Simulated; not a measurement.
```yaml
crystal:
  lattice:
    - [0.0, 3.1225516396, 3.1225516396]
    - [3.1225516396, 0.0, 3.1225516396]
    - [3.1225516396, 3.1225516396, 0.0]
  atoms:
    - { symbol: Cm, position: [0.5, 0.5, 0.5], spin: 7.0 }
    - { symbol: Ge, position: [0.0, 0.0, 0.0] }
basis:
  ecutwfc: 420
  ecutrho_ratio: 4
kpoints:
  mp_grid: { grid: [10, 10, 10] }
hamiltonian:
  xc: pbesol
scf:
  occupations: { method: gaussian, width: 0.05 }
output:
  forces: true
  stress: true
  eigenvalues: true
  populations: true
magnetization:
  spin_polarized: true
```

Q: What does this input ask for?

A: It asks for a single-point calculation of CmGe with PBEsol (scalar-relativistic), a cutoff of 420 eV (density cutoff 4 times that), a Γ-centred 10×10×10 mesh and Gaussian smearing of 0.05 eV, with collinear spin, starting moments 7.00, 0.00 μB on the atoms in order. Forces, stress and eigenvalues are wanted, and also Löwdin populations.

Q: How large is the problem?

A: 32 valence electrons, 1243 plane waves at Γ, 48 symmetry operations and 47 irreducible k-points; it took 10 SCF iterations in all.

The structure was built from a prototype; whether the compound forms in it isn't claimed.

Time and hardware: the PBEsol single point behind this (2 atoms in its input) took 2.2 s of wall time on 4 threads (processor not recorded). The program was a development build.
